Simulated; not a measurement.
The slice is one period of a {110} plane through atoms; its size isn't given.

Calculation: r2SCAN (plane waves to 500 eV, PAW, scalar-relativistic). Inside the PAW spheres the values are not all-electron values, and peaks at nuclei hang on which shells count as valence.

```
|66554332110000112334556|
|65544322110000112234455|
|55443322110000112233445|
|44433221100000011223344|
|33332211100000011122333|
|32222111000000001112222|
|22221110000000000111222|
|11111100000000000011111|
|11110000000000000000111|
|11110000000000000000111|
|32210000000000000000122|
|55431000000000000001345|
|77653100000000000013567|
|98864200000000000024688|
|99875310000000000135789|
|99975310000000000135799|
|99875310000000000135789|
|98864200000000000024688|
|77653100000000000013567|
|55431000000000000001345|
|32210000000000000000122|
|11110000000000000000111|
|11110000000000000000111|
|11111100000000000011111|
|22221110000000000111222|
|32222111000000001112222|
|33332211100000011122333|
|44433221100000011223344|
|55443322110000112233445|
|65544322110000112234455|
|66554332110000112334556|
|76654332110000112334566|
```
Scale: ten equal steps from -1.33 (start of '0') to 0.98 (end of '9'), in the order '0123456789'. Values: log₁₀ of the valence density in e/Å³. The map has 23 points along u (one character each, u = 0 at the left) and 32 along v (v = 0 in the bottom row). The scale is logarithmic, as a density can span decades between atoms and voids.

```
|xxxx@@@@#=.  .=#@@@@xxx|
|xxx@@@@%*-.  .-*%@@@@xx|
|xx@@@@@%*-.  .-*%@@@@@x|
|@@@@@@@#+:.  .:+#@@@@@@|
|@@@@@@%*-.    .-*%@@@@@|
|@@@@%#*=:.    .:=*#%@@@|
|%%%#*+-:.      .:-+*#%%|
|-----:..        ..:----|
|                       |
|                       |
|                       |
|+=:                  :=|
|xx#=                =#x|
|xxx%-              -#xx|
|xxxx+              +xxx|
|xxxx*              *xxx|
|xxxx+              +xxx|
|xxx#-              -%xx|
|xx#=                =#x|
|+=:                  :=|
|                       |
|                       |
|                       |
|-----:..        ..:----|
|%%%#*+-:.      .:-+*#%%|
|@@@@%#*=:.    .:=*#%@@@|
|@@@@@@%*-.    .-*%@@@@@|
|@@@@@@@#+:.  .:+#@@@@@@|
|xx@@@@@%*-.  .-*%@@@@@x|
|xxx@@@@%*-.  .-*%@@@@xx|
|xxxx@@@@#=.  .=#@@@@xxx|
|xxxx@@@@#=.  .=#@@@@xxx|
```
Scale: ten equal steps from 0.01 (start of ' ') to 1.00 (end of '@'), in the order ' .:-=+*#%@'. Values: electron localisation function (ELF). The map has 23 points along u (one character each, u = 0 at the left) and 32 along v (v = 0 in the bottom row). Points within 0.4 Å of a nucleus are blanked (x), as the pseudised field means little there.

Task: Which relaxed crystal do these maps come from?
(A) hypothetical BeTe (rock salt)
(B) LiH (rock salt)
(C) ZrC (rock salt)

Result: B, LiH (rock salt). Atoms on the slice: H at (0.00, 0.00); Li at (0.00, 0.50)

All were relaxed with their symmetry unable to fall. BeTe was placed on the rocksalt prototype; in this space group it isn't among the measured cells at hand, so it is a hypothetical phase, unless it forms under other conditions; the measured ambient cells at hand have space group No. 216. Spin-orbit coupling is left out. ZrC is run without spin polarisation.
